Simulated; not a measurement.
# Si5Ge and its competing phases

All numbers below come from DFT PBE, scalar-relativistic, plane waves, PAW. Settings: cutoff 420 eV, Γ-centred meshes spaced at most about 0.3 Å⁻¹, and about 0.25 Å⁻¹ or finer for metals (2π included), Gaussian smearing. No spin polarisation.

The zero of energy is the elements' standard structures at the same level; no fitted shifts are applied.

Temperature and zero-point effects are left out.

The competitors are the elements and 3 reference phases of this chemical system (from databases or known types: Si7Ge, SiGe, SiGe2), relaxed at the same level; other known phases may be missing.

The candidate was reached from: random cell.

```xyz
6
Lattice="4.4757 0.0000 0.0000 -2.2378 3.8760 0.0000 0.0000 0.0000 5.3931" Properties=species:S:1:pos:R:3 pbc="T T T"
Si    0.0000    0.0000    0.0000
Si    0.0000    2.5840    1.2910
Si    2.2378    1.2920    1.2910
Si    2.2378    1.2920    4.1021
Si    0.0000    2.5840    4.1021
Ge    0.0000    0.0000    2.6965
```

Task: Where does it stand against these competitors?

Result: Not stable. Its formation energy is 0.491 eV/atom. The lowest competing mixture at this composition is this:

| phase | space group | source | share of atoms | ΔE_f (eV/atom) |
| --- | --- | --- | --- | --- |
| Si | - | element | 0.8333 | -0.0007 |
| Ge | - | element | 0.1667 | -0.0032 |

The lowest database cells of Si (-0.0007) and Ge (-0.0032) lie slightly below the reference, hence the non-zero entries.

The mixture lies at -0.001 eV/atom, and the candidate lies 0.49 eV/atom above it. The candidate matches no cell in the subsets of the Crystallography Open Database and the Materials Project at hand. A phase this far over the hull is unlikely to be made.
